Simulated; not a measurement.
CHF3 on a (100) slab of TiC (Fm-3m (No. 225)), 4 planes, outer planes TiC (top) and TiC (bottom), 1 a cell of 36.8 Å², relaxed and still whole (its atoms last):

```xyz
37
Lattice="6.0686 0.0000 0.0000 0.0000 6.0686 0.0000 0.0000 0.0000 26.6771" Properties=species:S:1:pos:R:3 pbc="T T T"
Ti    1.5172    1.5172    8.0000
Ti    1.5172    4.5515    8.0000
Ti    4.5515    1.5172    8.0000
Ti    4.5515    4.5515    8.0000
C     3.0343    3.0343    8.0000
C     3.0343    0.0000    8.0000
C     0.0000    3.0343    8.0000
C     0.0000    0.0000    8.0000
Ti    3.0343    3.0343   10.1456
Ti    3.0343    0.0000   10.1456
Ti    0.0000    3.0343   10.1456
Ti    0.0000    0.0000   10.1456
C     4.5515    4.5515   10.1456
C     4.5515    1.5172   10.1456
C     1.5172    4.5515   10.1456
C     1.5172    1.5172   10.1456
Ti    4.5517    4.5538   12.2715
Ti    4.5517    1.5151   12.2709
Ti    1.5166    4.5537   12.2718
Ti    1.5167    1.5154   12.2718
C    -0.0003   -0.0002   12.2899
C    -0.0003    3.0350   12.2848
C     3.0343   -0.0003   12.2893
C     3.0343    3.0350   12.2845
Ti   -0.0015    0.0019   14.3796
Ti   -0.0009    3.0332   14.3562
Ti    3.0355    0.0018   14.3724
Ti    3.0349    3.0334   14.3573
C     1.5178    1.5222   14.4792
C     1.5175    4.5480   14.4936
C     4.5507    1.5194   14.4876
C     4.5509    4.5497   14.4902
F     1.2248   -0.7699   19.0196
C     1.3508   -0.6720   17.6855
F     2.4728    0.0379   17.4119
F     0.2825    0.0283   17.2108
H     1.3959   -1.6555   17.2003
```

These are results of an electronic-structure code, DFT PBE+D3(BJ), scalar-relativistic, plane waves, PAW, not measurements. Cutoff 420 eV; k points 3×3×1 on the computed 37-atom cell (Γ-centred); Gaussian smearing, width 0.10 eV; no spin polarisation. The cell repeats along c with a dipole correction in the vacuum.

It binds with 0.30 eV a molecule against the clean slab and the free molecule (no zero-point or thermal terms); its shortest contact is H–C 2.71 Å. Take first-order desorption with no barrier to adsorption, no reaction on the face and an assumed prefactor of 10^13 s⁻¹.

(1) How long does a molecule stay at 300 K?

(2) Where does its peak lie in a desorption experiment heated at 5 K/s?

(3) Is this physisorption or chemisorption?

Spin polarisation was left out, and a magnetic state may lie lower.

## Answers

(1) τ = ν⁻¹·exp(E/k_BT) with k_BT = 0.0259 eV: E/k_BT = 11.6, so τ ≈ 1×10^-8 s. At about one hit a site a second (10⁻⁶ mbar) the coverage is near τ × 1 s⁻¹, so a layer needs roughly 9×10^1 mbar.

(2) The peak obeys E/(k_B·T_p²) = (ν/β)·exp(−E/k_BT_p). Solving gives T_p ≈ 117 K (E/k_BT_p = 29.7). An error of 0.1 eV in E moves it by about 39 K, and larger molecules have larger prefactors, which lowers it.

(3) The tightest contact, F–Ti 2.85 Å, is 1.31 times the sum of covalent radii, and deformation and lateral interaction add up to 0.00 eV; about 0.02 e cross the plane between them. It lies between the two: closer or more distorted than a van der Waals contact, longer than a covalent bond.

Wall time of the runs, where recorded: PBE+D3(BJ) cell relaxation (2 atoms), 3.3 s; PBE+D3(BJ) single point (3 runs, 5 to 37 atoms), 2.4 to 22 s each; PBE+D3(BJ) relaxation (4 runs, 5 to 37 atoms), 15 s to 15 min each. They ran on 4 threads of various AMD EPYC, Arm Neoverse and Intel Xeon processors. Launch command of the longest: `dft run input.yaml --threads 4 --pin off --max-ram 10240MiB --backend cpu --events-out ev --progress --plain --runs-dir out`. The times give a sense of scale, and aren't a controlled comparison. The hosts were shared, so the times are rough. The program was a development build.
